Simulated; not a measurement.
Problem. SrAg$_{5}$ in space group P6/mmm (No. 191; Sr on 1a, Ag on 2c, Ag on 3g) is relaxed with plane-wave PAW PBE. What lattice parameters of the conventional cell result?

Solution. a = 5.754 Å, c = 4.670 Å.

The workflow started from a Materials Project entry (that database holds measured and hypothetical structures alike); the Crystallography Open Database files this formula in space group No. 191, but the cells were not matched. Whether it is the stable phase at ambient conditions was not checked. The cell was relaxed with PBE under the symmetry of its start; its stability against distortions is not shown here. No spin polarisation was allowed. Axis ratios of metals converge slowly with the k-mesh, so a and c are less sure than the volume.

Potentials: the later of the program's two PAW sets.
